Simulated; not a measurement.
Input file for the program:

Input:
```yaml
crystal:
  lattice:
    - [3.3096071457, 0.0, 0.0]
    - [-1.6548035729, 2.8662038647, 0.0]
    - [0.0, 0.0, 41.0]
  periodic: [true, true, false]
  atoms:
    - { symbol: H, position: [0.3333333333, 0.6666666667, 0.407983424] }
    - { symbol: Si, position: [0.3333333333, 0.6666666667, 0.4443721295] }
    - { symbol: Ca, position: [0.0, 0.0, 0.5] }
    - { symbol: Si, position: [0.6666666667, 0.3333333333, 0.5556278705] }
    - { symbol: H, position: [0.6666666667, 0.3333333333, 0.592016576] }
kpoints:
  mp_grid: { grid: [24, 24, 1] }
hamiltonian:
  xc: r2scan
  dispersion: d4
  pseudopotentials: { kind: paw }
scf:
  occupations: { method: gaussian, width: 0.05 }
relax:
  f_tol: 0.005
  max_steps: 150
output:
  eigenvalues: true
  stress: true
  write_potential: true
  volumetric_format: []
```

Output (shortened):

```
WARN output.stress: scf.convergence.dr2_threshold = 2.5e-8 eV (the default of a walk held to its f_tol) is looser than the 5e-10 eV advised for a printed …
Pseudopotential: H, paw, valence charge 1
Pseudopotential: Si, paw, valence charge 4
Pseudopotential: Ca, paw, valence charge 10
Functional definition: r2SCAN
Crystal: 5 atoms, lattice volume = 388.926 Å³
Basis set: ecut = 500 eV, 9749 PW (Γ), exchange–correlation on 100×100×1200 points (64 copies of the dense FFT grid, shifted against one another)
Bands: 15, of which v1, the nominal top of the filled ones, is band 10 counted from 1 (9 counted from 0)
Symmetry: 12 space group operations
Space group: P-3m1 (ITA 164), of the structure as read, at distance tolerance 7.3e-5 Å
k-points: 61 of 576
SCF iter   1: F=—  HF=-3130.265171 eV  |F-HF|=—  |Δ(HF+E_count)|=         —  Δρ=3.77e-3  dr2=4.00e-1  dr2_τ=1.70e-2  ethr=1.77e-3  ⟨swp⟩=21.2  Hψ=12593  notcnv=0
preconditioner: auto → LDOS
SCF iter   2: F=—  HF=-3130.264387 eV  |F-HF|=—  |Δ(HF+E_count)|=   7.84e-4  Δρ=1.69e-3  dr2=3.25e-2  dr2_τ=1.21e-3  ethr=1.77e-3  ⟨swp⟩=3.7  Hψ=1865  notcnv=0  defer=58
SCF iter   3: F=—  HF=-3130.275534 eV  |F-HF|=—  |Δ(HF+E_count)|=   1.11e-2  Δρ=7.68e-4  dr2=1.34e-2  dr2_τ=2.88e-5  ethr=1.62e-4  ⟨swp⟩=3.9  Hψ=1907  notcnv=0  defer=58
SCF iter   4: F=—  HF=-3130.275609 eV  |F-HF|=—  |Δ(HF+E_count)|=   7.43e-5  Δρ=1.84e-4  dr2=1.69e-4  dr2_τ=5.16e-6  ethr=6.72e-5  ⟨swp⟩=3.3  Hψ=1627  notcnv=0  defer=58
SCF iter   5: F=—  HF=-3130.275744 eV  |F-HF|=—  |Δ(HF+E_count)|=   1.35e-4  Δρ=7.10e-5  dr2=2.26e-5  dr2_τ=1.73e-6  ethr=8.43e-7  ⟨swp⟩=3.1  Hψ=1894  notcnv=0  defer=58
SCF iter   6: F=—  HF=-3130.275766 eV  |F-HF|=—  |Δ(HF+E_count)|=   2.22e-5  Δρ=1.91e-5  dr2=1.67e-6  dr2_τ=1.31e-7  ethr=1.13e-7  ⟨swp⟩=3.0  Hψ=1692  notcnv=0  defer=58
SCF iter   7: F=-3130.275768 eV  HF=-3130.275767 eV  |F-HF|=1.16e-7  |Δ(HF+E_count)|=   1.32e-6  Δρ=3.96e-6  dr2=6.95e-8  dr2_τ=2.11e-9  ethr=3.12e-9  ⟨swp⟩=27.3  Hψ=12314  notcnv=0
the search or the solves at the SCF's close seem to have found levels that the self-consistency loop had missed (the run counts 2) …
SCF 1 converged in 7 iterations: F = -3130.275768 eV  dr2 = 6.95e-8
relax step   1: F+E_penalty+E_count = -3130.27576751 eV  Δ(F+E_penalty+E_count) = +0.000e0 eV  max|allowed force component| = 1.130e-1 eV/Å  Δτ_max = 0.0000 Å  (7 SCF iters, dr2 threshold 6.25e-7 eV, accepted)
Crystal: 5 atoms, lattice volume = 388.926 Å³
iter 1 solved again at ethr=2.24e-4 eV; its pass at ethr=3.10e-3 eV (dr2=4.47e-2 eV) is discarded
SCF iter   1: F=—  HF=-3130.268538 eV  |F-HF|=—  |Δ(HF+E_count)|=         —  Δρ=3.22e-3  dr2=4.78e-2  dr2_τ=1.19e-3  ethr=2.24e-4  ⟨swp⟩=2.3  Hψ=4725  notcnv=0  defer=57
preconditioner: auto → LDOS
SCF iter   2: F=—  HF=-3130.274096 eV  |F-HF|=—  |Δ(HF+E_count)|=   5.56e-3  Δρ=6.68e-4  dr2=6.13e-3  dr2_τ=6.42e-5  ethr=2.24e-4  ⟨swp⟩=3.1  Hψ=1669  notcnv=0  defer=57
SCF iter   3: F=—  HF=-3130.273529 eV  |F-HF|=—  |Δ(HF+E_count)|=   5.68e-4  Δρ=2.23e-4  dr2=1.99e-4  dr2_τ=1.38e-5  ethr=3.07e-5  ⟨swp⟩=2.6  Hψ=1482  notcnv=0  defer=57
SCF iter   4: F=—  HF=-3130.273733 eV  |F-HF|=—  |Δ(HF+E_count)|=   2.04e-4  Δρ=5.73e-5  dr2=6.91e-5  dr2_τ=2.30e-7  ethr=9.96e-7  ⟨swp⟩=3.4  Hψ=1702  notcnv=0  defer=57
SCF iter   5: F=—  HF=-3130.273738 eV  |F-HF|=—  |Δ(HF+E_count)|=   4.58e-6  Δρ=2.25e-5  dr2=1.03e-5  dr2_τ=2.70e-8  ethr=3.45e-7  ⟨swp⟩=2.2  Hψ=1143  notcnv=0  defer=57
SCF iter   6: F=-3130.273738 eV  HF=-3130.273738 eV  |F-HF|=7.78e-8  |Δ(HF+E_count)|=   3.44e-7  Δρ=5.42e-6  dr2=3.10e-7  dr2_τ=9.34e-9  ethr=3.99e-9  ⟨swp⟩=22.7  Hψ=11622  notcnv=0
SCF 2 converged in 6 iterations: F = -3130.273738 eV  dr2 = 3.10e-7
relax step   2: F+E_penalty+E_count = -3130.27373783 eV  Δ(F+E_penalty+E_count) = +2.030e-3 eV  max|allowed force component| = 1.729e-1 eV/Å  Δτ_max = 0.0574 Å  (6 SCF iters, dr2 threshold 7.98e-7 eV, rejected (line search))
Crystal: 5 atoms, lattice volume = 388.926 Å³
SCF iter   1: F=—  HF=-3130.286025 eV  |F-HF|=—  |Δ(HF+E_count)|=         —  Δρ=1.86e-3  dr2=1.68e-2  dr2_τ=4.06e-4  ethr=7.77e-4  ⟨swp⟩=3.3  Hψ=2736  notcnv=0  defer=58
preconditioner: auto → LDOS
SCF iter   2: F=—  HF=-3130.278766 eV  |F-HF|=—  |Δ(HF+E_count)|=   7.26e-3  Δρ=3.87e-4  dr2=1.98e-3  dr2_τ=2.50e-5  ethr=8.40e-5  ⟨swp⟩=3.2  Hψ=2129  notcnv=0  defer=56
SCF iter   3: F=—  HF=-3130.278562 eV  |F-HF|=—  |Δ(HF+E_count)|=   2.03e-4  Δρ=1.47e-4  dr2=8.54e-5  dr2_τ=3.55e-6  ethr=9.88e-6  ⟨swp⟩=2.9  Hψ=1401  notcnv=0  defer=56
SCF iter   4: F=—  HF=-3130.278615 eV  |F-HF|=—  |Δ(HF+E_count)|=   5.24e-5  Δρ=3.78e-5  dr2=2.95e-5  dr2_τ=7.68e-8  ethr=4.27e-7  ⟨swp⟩=3.0  Hψ=1500  notcnv=0  defer=56
SCF iter   5: F=—  HF=-3130.278616 eV  |F-HF|=—  |Δ(HF+E_count)|=   1.17e-6  Δρ=1.57e-5  dr2=2.50e-6  dr2_τ=1.56e-8  ethr=1.47e-7  ⟨swp⟩=2.3  Hψ=1178  notcnv=0  defer=56
SCF iter   6: F=-3130.278617 eV  HF=-3130.278617 eV  |F-HF|=3.85e-8  |Δ(HF+E_count)|=   9.19e-7  Δρ=3.13e-6  dr2=8.00e-8  dr2_τ=3.45e-9  ethr=5.00e-10  ⟨swp⟩=22.3  Hψ=11770  notcnv=0
SCF 3 converged in 6 iterations: F = -3130.278617 eV  dr2 = 8.00e-8
relax step   3: F+E_penalty+E_count = -3130.27861671 eV  Δ(F+E_penalty+E_count) = -2.849e-3 eV  max|allowed force component| = 2.650e-3 eV/Å  Δτ_max = 0.0247 Å  (6 SCF iters, dr2 threshold 1.00e-7 eV, accepted)
Crystal: 5 atoms, lattice volume = 388.926 Å³
iter 1 solved again at ethr=4.01e-10 eV; its pass at ethr=3.10e-3 eV (dr2=8.03e-8 eV) is discarded
SCF iter   1: F=—  HF=-3130.278617 eV  |F-HF|=—  |Δ(HF+E_count)|=         —  Δρ=3.13e-6  dr2=8.02e-8  dr2_τ=3.46e-9  ethr=4.01e-10  ⟨swp⟩=1.0  Hψ=3294  notcnv=0
preconditioner: auto → LDOS
SCF iter   2: F=—  HF=-3130.278617 eV  |F-HF|=—  |Δ(HF+E_count)|=   7.39e-8  Δρ=1.61e-6  dr2=2.70e-8  dr2_τ=4.46e-10  ethr=4.01e-10  ⟨swp⟩=3.0  Hψ=1503  notcnv=0
SCF iter   3: F=-3130.278617 eV  HF=-3130.278617 eV  |F-HF|=3.91e-11  |Δ(HF+E_count)|=   1.75e-9  Δρ=7.59e-7  dr2=6.68e-9  dr2_τ=3.50e-10  ethr=1.25e-10  ⟨swp⟩=13.4  Hψ=7590  notcnv=0
SCF 4 converged in 3 iterations: F = -3130.278617 eV  dr2 = 6.68e-9
relax step   4: F+E_penalty+E_count = -3130.27861675 eV  Δ(F+E_penalty+E_count) = -3.706e-8 eV  max|allowed force component| = 2.665e-3 eV/Å  Δτ_max = 0.0000 Å  (3 SCF iters, accepted)
Crystal: 5 atoms, lattice volume = 388.926 Å³
iter 1 solved again at ethr=3.37e-11 eV; its pass at ethr=3.10e-3 eV (dr2=6.74e-9 eV) is discarded
SCF iter   1: F=—  HF=-3130.278617 eV  |F-HF|=—  |Δ(HF+E_count)|=         —  Δρ=7.59e-7  dr2=6.68e-9  dr2_τ=3.50e-10  ethr=3.37e-11  ⟨swp⟩=1.0  Hψ=8166  notcnv=0
preconditioner: auto → LDOS
SCF iter   2: F=-3130.278617 eV  HF=-3130.278617 eV  |F-HF|=5.11e-10  |Δ(HF+E_count)|=   3.16e-9  Δρ=4.29e-7  dr2=1.98e-9  dr2_τ=3.23e-11  ethr=3.34e-11  ⟨swp⟩=11.9  Hψ=7137  notcnv=0
SCF 5 converged in 2 iterations: F = -3130.278617 eV  dr2 = 1.98e-9
WARN: The output density's exchange-correlation potential varies sharply where the density is thin …
the relaxation is at rest under the 12 symmetry operations that the run kept from its start: a minimum is not shown …
SCF converged after 2 iterations
Stability not checked: this state was not tested for a lower state beside it, because too few of the mixer's solves of this state at the end of the SCF gave a …
Free energy (F): -3130.278617 eV
Harris-Foulkes:  -3130.278617 eV  (|F-HF|=5.11e-10)
Internal energy: -3130.275737 eV  (E = F + TS)
E sigma→0 (E₀):  -3130.277177 eV
Entropy (-TS):   -0.002880 eV (-0.576 meV/atom)
Fermi energy:    -4.632396 eV
--- Per-component energies (eV) ---
  E_band       = -369.385431
  E_kinetic    = 383.085359
  E_local      = -31551.321874  (includes V_loc(G=0)·N_el)
  E_nonlocal   = 116.064847
  E_hartree    = 15524.314668
  E_xc         = -255.576431
  E_vxc        = -315.817167  (∫ρ·V_xc dr)
  E_paw        = -1903.180501  (= ΣΔE_a)
  E_vpaw       = -66.943938  (= ΣTr[D̂ρ^β])
  E_aug_tail   = -0.000888  (compensation charges beyond the density's cutoff)
  E_vtau       = 16.915736  (kinetic-family band-sum trace: ∫τ·v_τ [+ j·A + Jᵃ·Aᵃ] dr)
  E_ewald      = 14556.918687
  E_disp       = -0.206074  (pairwise vdW)
  E_core_change = -0.373531  (= ΣΔE_core)
  E_smearing   = -0.002880  (= −TS)
  E_closure    =  0.000000  (closes the sum)
  Σ components = -3130.278617   (vs F -3130.278617, Δ=0.00e0)
  [band-id]    e_kinetic+e_local+e_nonlocal+2·e_hartree+e_vxc+e_vpaw+e_augmentation_tail+e_vtau = -369.388588   (vs E_band -369.385431, Δ=-3.16e-3)
--- Forces (eV/Å), atoms counted from 1 ---
  atom   1  H      0.00000000     0.00000000     0.00266286
  atom   2  Si     0.00000000     0.00000000     0.00102734
  atom   3  Ca     0.00000000     0.00000000     0.00000000
  atom   4  Si     0.00000000     0.00000000    -0.00102734
  atom   5  H      0.00000000     0.00000000    -0.00266286
  max |Σ_I F_I| component: 4.59e-18 eV/Å
--- 2D stress c σ (N/m, compression-positive) ---
       -0.814550       0.000000       0.000000
        0.000000      -0.814550       0.000000
        0.000000       0.000000       0.000000
  P = ½ c Tr σ = -0.8146 N/m
--- Band table (eV; the first three rows and the last of 61) ---
  k-point 0: bands = ["-47.2135", "-27.3400", "-27.2053", "-27.2053", "-14.7980", "-14.4817", "-10.0991", "-9.0861", "-5.0738", "-1.6976 (-1.6976°)", "-1.6976 (-1.6976°)", "-1.1591 (-1.1591°)", "-0.5007", "0.0952", "0.0952"]
  k-point 1: bands = ["-47.2122", "-27.3378", "-27.2156", "-27.2075", "-14.7691", "-14.4568", "-10.0734", "-9.0728", "-5.0430", "-1.8848 (-1.8848°)", "-1.6779 (-1.6779°)", "-1.0930 (-1.0930°)", "-0.4773 (-0.4774°)", "-0.0824", "-0.0221"]
  k-point 2: bands = ["-47.2082", "-27.3315", "-27.2457", "-27.2139", "-14.6830", "-14.3826", "-9.9976", "-9.0333", "-4.9540", "-2.2955", "-1.6240 (-1.6240°)", "-1.0903 (-1.0903°)", "-0.4737", "-0.4115", "-0.2809"]
  k-point 60: bands = ["-47.1235", "-27.6045", "-27.6045", "-27.1971", "-11.7917", "-11.7917", "-7.5165", "-7.5165", "-6.7602", "-6.7533", "-6.7533", "-6.1578", "-1.8757", "-1.8757", "-0.3363"]
  ° read free of the cell's end (the report's vacuum.weakly_bound_levels)
--- Relaxed structure (4 steps of the walk, 3 accepted, 0 SCFs on fresh bases) ---
  F+E_penalty+E_count = -3130.27861675 eV   max|allowed force component| = 2.665e-3 eV/Å
  cell:  # Å, volume = 388.9264 Å³
    - [3.3096071456868907, 2.8867464056681585e-11, 0.0]
    - [-1.6548035728684454, 2.8662038646969195, 0.0]
    - [0.0, 0.0, 41.0]
  atoms:
    - { symbol: H, position: [0.33333333333333326, 0.6666666666666665, 0.40858496722634396] }
    - { symbol: Si, position: [0.33333333333333326, 0.6666666666666665, 0.444971008762688] }
    - { symbol: Ca, position: [0.0, 0.0, 0.4999999999999999] }
    - { symbol: Si, position: [0.6666666666666665, 0.3333333333333332, 0.5550289912373116] }
    - { symbol: H, position: [0.6666666666666665, 0.3333333333333332, 0.5914150327736558] }
```

Cost: very roughly 4 core-minutes on shared cores.

This run is a variant of the relaxed cell: strain +2 % along x, +2 % along y, atoms relaxed.

The layer was typed in or built on a layer type; whether it exists free-standing was not checked. The strained cell keeps its size and symmetry.

Potentials: the later of the program's two PAW sets.

The program is a plane-wave DFT code.
